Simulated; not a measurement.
Here is the system:

MnGe:
```xyz
2
Lattice="0.0000 2.5310 2.5310 2.5310 0.0000 2.5310 2.5310 2.5310 0.0000" Properties=species:S:1:pos:R:3 pbc="T T T"
Ge     0.0000     0.0000     0.0000
Mn     2.5310     2.5310     2.5310
```
The run is spin-polarised.

This is the PBE-relaxed structure.

**Question.** All from DFT-PBE with PAW potentials, unless another level is named. Predict the Bader charges.

**Answer.** Ge -0.50, Mn +0.50 e.

Space group Fm-3m (rock salt). A made-up cell: these elements were put on the sites of a structure type; neither database checked (COD, Materials Project) lists it. Its standing as an ambient phase is unchecked. The PBE relaxation kept the symmetry of its start. At this level the phase is mechanically unstable. Spin order of the final state: ferromagnetic, chosen from 3 collinear starts compared on coarse meshes (ties went to the first, and starts can fall back to one state), not a proven ground state.

Potentials: the later of the program's two PAW sets.
